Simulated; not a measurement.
CoPtW (P3m1), relaxed with r²SCAN (plane waves, PAW): a = b = 2.7399 Å, c = 6.5485 Å, α = β = 90.00°, γ = 120.00°.

```
Property                                            Value
--------------------------------  -----------------------
ΔH_f (eV/atom)                                       0.14
spin order, net moment (μB/atom)  ferromagnetic; net 0.50
```

The same phase is relaxed and computed with PBE in the same code. What are the cell and these values now?

a = 2.750 Å, b = 2.750 Å, c = 6.553 Å, α = 90.00°, β = 90.00°, γ = 120.00°.

ΔH_f (eV/atom): 0.07
spin order, net moment (μB/atom): ferromagnetic; net 0.30

Spin orders computed, not proven ground states: CoPtW, P3m1 (Co on 1a, Pt on 1b, W on 1c) with r²SCAN ferromagnetic; CoPtW, P3m1 (Co on 1a, Pt on 1b, W on 1c) with PBE ferromagnetic. Typed or built starts, not in the databases checked: CoPtW, P3m1 (Co on 1a, Pt on 1b, W on 1c). All cells were relaxed under the symmetry of their starts (and spin orders); stability against distortions was not tested throughout. Scalar-relativistic: spin–orbit coupling is off unless named, which matters more the heavier the elements.

Potentials: the later of the program's two PAW sets.

The program is a plane-wave DFT code.

Formation energies count from the lowest solids of the elements computed at the same level, not from gases.
